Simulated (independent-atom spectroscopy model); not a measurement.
# Ca₄IrO₆: microprobe k-ratios

Material: Ca₄IrO₆, density 5.159 g/cm³ (from a DFT-relaxed cell). k-ratios are calculated against notional pure-element standards by Monte Carlo with 8000 tracks; absorption is included, secondary fluorescence is not, and H to Be give no line. Absorption of lines under 1 keV comes from tables that are poor there, so their k-ratios are uncertain by tens of per cent; lines near an edge of the matrix are ill-defined too.

Beam 20 keV at normal incidence, take-off angle 52.5°.

| line | mass share (%) | k-ratio | k / mass fraction | escaping fraction | mean depth (nm) |
| --- | --- | --- | --- | --- | --- |
| Ca Kα | 35.7 | 0.331 | 0.93 | 0.82 | 510 |
| Ir Mα | 42.9 | 0.366 | 0.85 | 0.74 | 550 |
| O Kα | 21.4 | 0.0452 | 0.21 | 0.10 | 590 |

Run: 0.92 s of CPU time on 1 thread of Intel(R) Xeon(R) Processor @ 2.60GHz (shared host), peak memory 0.87 GiB. The time includes the standards where they had not yet been cached.
